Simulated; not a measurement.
A run. Input:

Input:
```yaml
crystal:
  lattice:
    - [3.270499964, 0.0, 0.0]
    - [-1.635249982, 2.8323360519, 0.0]
    - [0.0, 0.0, 38.0]
  periodic: [true, true, false]
  atoms:
    - { symbol: Te, position: [0.0, 0.0, 0.4199692] }
    - { symbol: W, position: [0.6666666667, 0.3333333333, 0.4729432] }
    - { symbol: C, position: [0.0, 0.0, 0.5] }
    - { symbol: W, position: [0.3333333333, 0.6666666667, 0.5270568] }
    - { symbol: Te, position: [0.0, 0.0, 0.5800308] }
kpoints:
  mp_grid: { grid: [12, 12, 1] }
hamiltonian:
  xc: r2scan
  dispersion: d4
  pseudopotentials: { kind: paw }
scf:
  occupations: { method: gaussian, width: 0.05 }
relax:
  f_tol: 0.02
  max_steps: 150
  cell: {}
output:
  eigenvalues: true
```

Output (shortened):

```
Pseudopotential: Te, paw, valence charge 16
Pseudopotential: W, paw, valence charge 14
Pseudopotential: C, paw, valence charge 4
Functional definition: r2SCAN
Crystal: 5 atoms, lattice volume = 352.000 Å³
Basis set: ecut = 500 eV, 8797 PW (Γ), exchange–correlation on 96×96×1152 points (64 copies of the dense FFT grid, shifted against one another)
Bands: 39, of which v1, the nominal top of the filled ones, is band 32 counted from 1 (31 counted from 0)
Symmetry: 12 space group operations
Space group: P-3m1 (ITA 164), of the structure as read, at distance tolerance 7.1e-5 Å
k-points: 19 of 144
SCF 1 converged in 8 iterations: F = -35035.170584 eV  dr2 = 2.14e-8
relax step   1: F+E_penalty+E_count = -35035.17058432 eV  Δ(F+E_penalty+E_count) = +0.000e0 eV  max|allowed force component| = 1.106e0 eV/Å  Δτ_max = 0.0000 Å  P = +6.412 N/m  Ω = 352.000 Å³  fix = [c, alpha, beta]  reactions: c +0.000 N/m  (8 SCF iters, dr2 …
Crystal: 5 atoms, lattice volume = 354.770 Å³
Basis set: ecut = 500 eV, 8845 PW (Γ), exchange–correlation on 96×96×1152 points (64 copies of the dense FFT grid, shifted against one another)
the search or the solves at the SCF's close seem to have found levels that the self-consistency loop had missed (the run counts 1) …
SCF 2 converged in 8 iterations: F = -35035.369434 eV  dr2 = 1.10e-7
relax step   2: F+E_penalty+E_count = -35035.36943406 eV  Δ(F+E_penalty+E_count) = -1.988e-1 eV  max|allowed force component| = 6.208e-1 eV/Å  Δτ_max = 0.1950 Å  P = -3.741 N/m  Ω = 354.770 Å³  energy of the carried Pulay correction = -2.306e-4 eV  fix = [c, …
Crystal: 5 atoms, lattice volume = 347.189 Å³
Basis set: ecut = 500 eV, 8749 PW (Γ), exchange–correlation on 96×96×1152 points (64 copies of the dense FFT grid, shifted against one another)
SCF 3 converged in 7 iterations: F = -35035.427534 eV  dr2 = 2.53e-8
relax step   3: F+E_penalty+E_count = -35035.42753437 eV  Δ(F+E_penalty+E_count) = -5.810e-2 eV  max|allowed force component| = 4.688e-1 eV/Å  Δτ_max = 0.0215 Å  P = +0.088 N/m  Ω = 347.189 Å³  energy of the carried Pulay correction = +4.048e-4 eV  fix = [c, …
Crystal: 5 atoms, lattice volume = 346.129 Å³
Basis set: ecut = 500 eV, 8713 PW (Γ), exchange–correlation on 96×96×1152 points (64 copies of the dense FFT grid, shifted against one another)
SCF 4 converged in 7 iterations: F = -35035.444136 eV  dr2 = 2.79e-8
relax step   4: F+E_penalty+E_count = -35035.44413573 eV  Δ(F+E_penalty+E_count) = -1.660e-2 eV  max|allowed force component| = 3.401e-1 eV/Å  Δτ_max = 0.0257 Å  P = +1.227 N/m  Ω = 346.129 Å³  energy of the carried Pulay correction = +4.947e-4 eV  fix = [c, …
Crystal: 5 atoms, lattice volume = 346.483 Å³
Basis set: ecut = 500 eV, 8725 PW (Γ), exchange–correlation on 96×96×1152 points (64 copies of the dense FFT grid, shifted against one another)
SCF 5 converged in 6 iterations: F = -35035.466672 eV  dr2 = 2.26e-7
relax step   5: F+E_penalty+E_count = -35035.46667176 eV  Δ(F+E_penalty+E_count) = -2.254e-2 eV  max|allowed force component| = 3.176e-1 eV/Å  Δτ_max = 0.0265 Å  P = +1.041 N/m  Ω = 346.483 Å³  energy of the carried Pulay correction = +4.646e-4 eV  fix = [c, …
Crystal: 5 atoms, lattice volume = 347.953 Å³
the search or the solves at the SCF's close seem to have found levels that the self-consistency loop had missed (the run counts 2) …
SCF 6 converged in 8 iterations: F = -35034.632635 eV  dr2 = 2.18e-7
relax step   6: F+E_penalty+E_count = -35034.63263468 eV  Δ(F+E_penalty+E_count) = +8.340e-1 eV  max|allowed force component| = 4.637e0 eV/Å  Δτ_max = 0.1951 Å  P = +5.416 N/m  Ω = 347.953 Å³  energy of the carried Pulay correction = +3.401e-4 eV  fix = [c, …
Crystal: 5 atoms, lattice volume = 347.970 Å³
the search or the solves at the SCF's close seem to have found levels that the self-consistency loop had missed (the run counts 1) …
SCF 7 converged in 13 iterations: F = -35035.473579 eV  dr2 = 4.44e-12
relax step   7: F+E_penalty+E_count = -35035.47357860 eV  Δ(F+E_penalty+E_count) = -6.907e-3 eV  max|allowed force component| = 6.846e-2 eV/Å  Δτ_max = 0.0175 Å  P = -0.311 N/m  Ω = 347.970 Å³  energy of the carried Pulay correction = +3.387e-4 eV  fix = [c, …
Crystal: 5 atoms, lattice volume = 347.971 Å³
SCF 8 converged in 5 iterations: F = -35035.474097 eV  dr2 = 7.19e-8
relax step   8: F+E_penalty+E_count = -35035.47409726 eV  Δ(F+E_penalty+E_count) = -5.187e-4 eV  max|allowed force component| = 1.552e-2 eV/Å  Δτ_max = 0.0045 Å  P = -0.200 N/m  Ω = 347.971 Å³  energy of the carried Pulay correction = +3.386e-4 eV  fix = [c, …
Crystal: 5 atoms, lattice volume = 346.956 Å³
SCF 9 converged in 6 iterations: F = -35035.474078 eV  dr2 = 2.48e-8
relax step   9: F+E_penalty+E_count = -35035.47407766 eV  Δ(F+E_penalty+E_count) = +1.960e-5 eV  max|allowed force component| = 2.557e-2 eV/Å  Δτ_max = 0.0048 Å  P = +0.175 N/m  Ω = 346.956 Å³  energy of the carried Pulay correction = +4.245e-4 eV  fix = [c, …
Crystal: 5 atoms, lattice volume = 347.608 Å³
SCF 10 converged in 9 iterations: F = -35035.474186 eV  dr2 = 1.04e-11
relax step  10: F+E_penalty+E_count = -35035.47418561 eV  Δ(F+E_penalty+E_count) = -8.835e-5 eV  max|allowed force component| = 1.715e-2 eV/Å  Δτ_max = 0.0014 Å  P = +0.028 N/m  Ω = 347.608 Å³  energy of the carried Pulay correction = +3.693e-4 eV  fix = [c, …
Crystal: 5 atoms, lattice volume = 347.608 Å³
SCF 11 converged in 5 iterations: F = -35035.473824 eV  dr2 = 1.53e-11
relax step  11: F+E_penalty+E_count = -35035.47382393 eV  Δ(F+E_penalty+E_count) = +3.617e-4 eV  max|allowed force component| = 1.715e-2 eV/Å  Δτ_max = 0.0000 Å  P = +0.027 N/m  Ω = 347.608 Å³  fix = [c, alpha, beta]  reactions: c +0.000 N/m  stress off …
SCF converged after 5 iterations
Stability not checked: this state was not tested for a lower state beside it, because too few of the mixer's solves of this state at the end of the SCF gave a …
Free energy (F): -35035.473824 eV
Harris-Foulkes:  -35035.473824 eV  (|F-HF|=2.33e-10)
Internal energy: -35035.471965 eV  (E = F + TS)
E sigma→0 (E₀):  -35035.472894 eV
Entropy (-TS):   -0.001859 eV (-0.372 meV/atom)
Fermi energy:    -3.637224 eV
--- Per-component energies (eV) ---
  E_band       = -1972.637314
  E_kinetic    = 1357.507338
  E_local      = -274606.391477  (includes V_loc(G=0)·N_el)
  E_nonlocal   = -590.766622
  E_hartree    = 136845.740219
  E_xc         = -777.506846
  E_vxc        = -811.378659  (∫ρ·V_xc dr)
  E_paw        = -26660.910327  (= ΣΔE_a)
  E_vpaw       = -1057.361515  (= ΣTr[D̂ρ^β])
  E_aug_tail   = -0.000174  (compensation charges beyond the density's cutoff)
  E_vtau       = 44.272332  (kinetic-family band-sum trace: ∫τ·v_τ [+ j·A + Jᵃ·Aᵃ] dr)
  E_ewald      = 129398.230788
  E_disp       = -0.743904  (pairwise vdW)
  E_core_change = -0.630960  (= ΣΔE_core)
  E_smearing   = -0.001859  (= −TS)
  E_closure    = 0.000000  (closes the sum)
  Σ components = -35035.473824   (vs F -35035.473824, Δ=0.00e0)
--- Forces (eV/Å), atoms counted from 1 ---
  atom   1  Te     0.00000000     0.00000000    -0.01715053
  atom   2  W      0.00000000     0.00000000     0.00745108
  atom   3  C      0.00000000     0.00000000     0.00000000
  atom   4  W      0.00000000     0.00000000    -0.00745108
  atom   5  Te     0.00000000     0.00000000     0.01715053
  max |Σ_I F_I| component: 4.63e-18 eV/Å
--- 2D stress c σ (N/m, compression-positive) ---
        0.026684       0.000000       0.000000
        0.000000       0.026684       0.000000
        0.000000       0.000000       0.000000
  P = ½ c Tr σ = 0.0267 N/m
--- Band table (eV; the first three rows and the last of 19) ---
  k-point 0: bands = ["-80.4739", "-80.4446", "-44.3658", "-44.0094", "-43.9941", "-43.9941", "-43.9365", "-43.9365", "-42.3307", "-42.3307", "-42.3306", "-42.3306", "-42.2642", "-42.2639", "-42.2498", "-42.2498", "-42.2496", "-42.2496", "-19.4199", …
  k-point 1: bands = ["-80.4725", "-80.4441", "-44.3610", "-44.0381", "-44.0015", "-43.9889", "-43.9527", "-43.9385", "-42.3307", "-42.3306", "-42.3270", "-42.3268", "-42.2617", "-42.2616", "-42.2506", "-42.2503", "-42.2500", "-42.2497", "-19.2779", …
  k-point 2: bands = ["-80.4687", "-80.4429", "-44.3485", "-44.0986", "-44.0209", "-44.0004", "-43.9881", "-43.9451", "-42.3313", "-42.3309", "-42.3167", "-42.3166", "-42.2550", "-42.2547", "-42.2528", "-42.2516", "-42.2503", "-42.2499", "-18.8663", …
  k-point 18: bands = ["-80.4435", "-80.4435", "-44.2688", "-44.2688", "-44.2510", "-44.1017", "-44.0406", "-44.0406", "-42.3011", "-42.3011", "-42.2966", "-42.2966", "-42.2597", "-42.2597", "-42.2522", "-42.2522", "-42.2250", "-42.2246", "-16.6405", …
  ° read free of the cell's end (the report's vacuum.weakly_bound_levels)
--- Relaxed structure (10 steps of the walk, 8 accepted, 1 SCFs on fresh bases) ---
  F+E_penalty+E_count = -35035.47382393 eV   max|allowed force component| = 1.715e-2 eV/Å   (the final SCF, on the basis selected at the relaxed cell)
  cell:  # Å, volume = 347.6081 Å³
    - [3.250033397321151, 0.0, 7.828260449315735e-83]
    - [-1.6250166986605754, 2.8146114852279602, 7.377605142258454e-85]
    - [9.095670397445164e-82, 5.350369296376315e-82, 38.0]
  atoms:
    - { symbol: Te, position: [-4.898989196883485e-18, 0.0, 0.4161714462256713] }
    - { symbol: W, position: [0.6666666666666667, 0.3333333333333333, 0.4689382866034934] }
    - { symbol: C, position: [0.0, 0.0, 0.5] }
    - { symbol: W, position: [0.3333333333333333, 0.6666666666666667, 0.5310617133965065] }
    - { symbol: Te, position: [4.898989196883485e-18, 0.0, 0.5838285537743285] }
```

Cost: roughly 6 core-minutes on shared cores.

The layer was typed in or built on a layer type; whether it exists free-standing was not checked. Symmetry was held in the r²SCAN+D4 relaxation; its stability against distortions is not shown here. The run is not spin-polarised. Spin–orbit coupling is left out wherever it is not named.

Potentials: the later of the program's two PAW sets.

The program is a plane-wave DFT code.
